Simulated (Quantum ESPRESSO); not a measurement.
## Band energies of GeSi at +1 % biaxial strain

```
CELL_PARAMETERS angstrom
      3.94141     0.00000     0.00000
     -1.97070     3.41336     0.00000
      0.00000     0.00000     6.41578
ATOMIC_POSITIONS crystal
  Si 0.66667 0.33333 0.87556
  Si 0.33333 0.66667 0.37556
  Ge 0.66667 0.33333 0.49944
  Ge 0.33333 0.66667 0.99944
```

norm-conserving PBE (stringent potentials; Quantum ESPRESSO, 124 Ry, no spin-orbit coupling); path ΓMKΓALHA,LM,KH; energies in eV from the valence-band maximum.

| k (1/Å) | point | band 22 | band 23 | band 24 | band 25 | band 26 | band 27 | band 28 | band 29 |
|---|---|---|---|---|---|---|---|---|---|
| 0.00 | Γ | -1.61 | -1.61 | -0.19 | 0.00 | 0.00 | 0.28 | 1.49 | 2.04 |
| 0.23 |  | -2.94 | -1.94 | -1.54 | -0.51 | -0.31 | 1.15 | 2.18 | 2.42 |
| 0.58 |  | -4.77 | -4.50 | -2.79 | -1.86 | -1.13 | 0.76 | 2.34 | 3.38 |
| 0.81 |  | -5.99 | -4.69 | -3.10 | -2.73 | -1.43 | 0.47 | 2.07 | 3.39 |
| 0.92 | M | -6.28 | -4.62 | -3.14 | -2.89 | -1.47 | 0.42 | 2.03 | 3.38 |
| 1.19 |  | -6.37 | -4.67 | -3.87 | -3.00 | -2.53 | 1.84 | 2.21 | 3.70 |
| 1.45 | K | -6.99 | -5.09 | -3.53 | -3.53 | -3.23 | 1.22 | 4.83 | 4.83 |
| 1.77 |  | -5.45 | -4.44 | -4.36 | -2.51 | -2.37 | 1.87 | 3.48 | 3.60 |
| 1.98 |  | -4.48 | -4.01 | -3.37 | -1.59 | -1.49 | 2.16 | 2.63 | 3.10 |
| 2.30 |  | -2.79 | -1.95 | -1.37 | -0.45 | -0.31 | 1.22 | 2.03 | 2.21 |
| 2.51 | Γ | -1.61 | -1.61 | -0.19 | 0.00 | 0.00 | 0.28 | 1.49 | 2.04 |
| 2.64 |  | -1.56 | -1.56 | -0.89 | -0.11 | -0.11 | 0.33 | 2.01 | 2.14 |
| 2.88 |  | -3.25 | -1.24 | -1.24 | -0.68 | -0.68 | 0.75 | 1.52 | 2.71 |
| 3.00 | A | -4.40 | -0.98 | -0.98 | -0.98 | -0.98 | 1.10 | 1.10 | 3.09 |
| 3.21 |  | -4.47 | -1.93 | -1.93 | -1.25 | -1.25 | 1.84 | 1.84 | 3.10 |
| 3.41 |  | -5.06 | -2.77 | -2.77 | -1.76 | -1.76 | 1.55 | 1.55 | 3.72 |
| 3.72 |  | -6.86 | -2.60 | -2.60 | -2.35 | -2.35 | 0.87 | 0.87 | 2.35 |
| 3.92 | L | -7.49 | -2.47 | -2.47 | -2.45 | -2.45 | 0.75 | 0.75 | 1.93 |
| 4.24 |  | -7.55 | -3.92 | -3.92 | -2.07 | -2.07 | 1.46 | 1.46 | 3.58 |
| 4.46 | H | -7.69 | -4.37 | -4.37 | -1.96 | -1.96 | 1.50 | 1.50 | 3.96 |
| 4.72 |  | -7.06 | -3.83 | -3.83 | -2.22 | -2.22 | 1.77 | 1.77 | 4.20 |
| 4.99 |  | -5.66 | -2.72 | -2.72 | -2.62 | -2.62 | 2.47 | 2.47 | 3.17 |
| 5.16 |  | -4.80 | -2.58 | -2.58 | -1.83 | -1.83 | 2.50 | 2.50 | 2.77 |
| 5.43 |  | -4.41 | -1.24 | -1.24 | -1.04 | -1.04 | 1.35 | 1.35 | 3.04 |
| 5.52 | A | -4.40 | -0.98 | -0.98 | -0.98 | -0.98 | 1.10 | 1.10 | 3.09 |
| 5.52 | L | -7.49 | -2.47 | -2.47 | -2.45 | -2.45 | 0.75 | 0.75 | 1.93 |
| 5.81 |  | -6.61 | -4.12 | -3.03 | -2.46 | -1.71 | 0.55 | 1.23 | 2.93 |
| 6.01 | M | -6.28 | -4.62 | -3.14 | -2.89 | -1.47 | 0.42 | 2.03 | 3.38 |
| 6.01 | K | -6.99 | -5.09 | -3.53 | -3.53 | -3.23 | 1.22 | 4.83 | 4.83 |
| 6.20 |  | -7.25 | -4.97 | -3.52 | -3.05 | -3.05 | 1.77 | 3.36 | 3.36 |
| 6.50 | H | -7.69 | -4.37 | -4.37 | -1.96 | -1.96 | 1.50 | 1.50 | 3.96 |

The PBE gap is direct, 0.28 eV at Γ.

Spin-orbit splittings are left out.

Geometry strained from the cell relaxed with PBEsol, atoms relaxed again.

The structure is a Materials Project entry; no match was found in the copy of COD used, and its stability was not checked.
